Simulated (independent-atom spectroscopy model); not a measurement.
Calculated core-loss signals from Born partial cross sections, each subshell integrated from its own tabulated edge; fine structure, white lines and giant resonances are missing. Listed are K, p, d and f edges from 35 to 3200 eV; where a pair is split by more than 0.35 of the window only the lower edge is given, and overlap of windows is ignored. Conditions: 100 keV beam, collection semi-angle 10 mrad, window 100 eV.

Problem. Which composition gives this spectrum?

```
edge (eV)  relative intensity
       55               100.0
      200                15.2
      532                0.53
```

In this model the signal per atom, relative to the largest, is 1.00 for the peak at 55, 0.455 for the peak at 200, 0.0159 for the peak at 532.

A. Li₂Cl₂O
B. Li₃ClO
C. Li₂Cl₃O₃
D. Li₂Cl₃O

Solution. B. Assignments: 55 Li K, 200 Cl L2,3, 532 O K. Intensity over signal per atom gives Li 100.0/1.00 ≈ 100, Cl 15.2/0.455 ≈ 33, O 0.53/0.0159 ≈ 33, in the ratio 3 : 1 : 1.
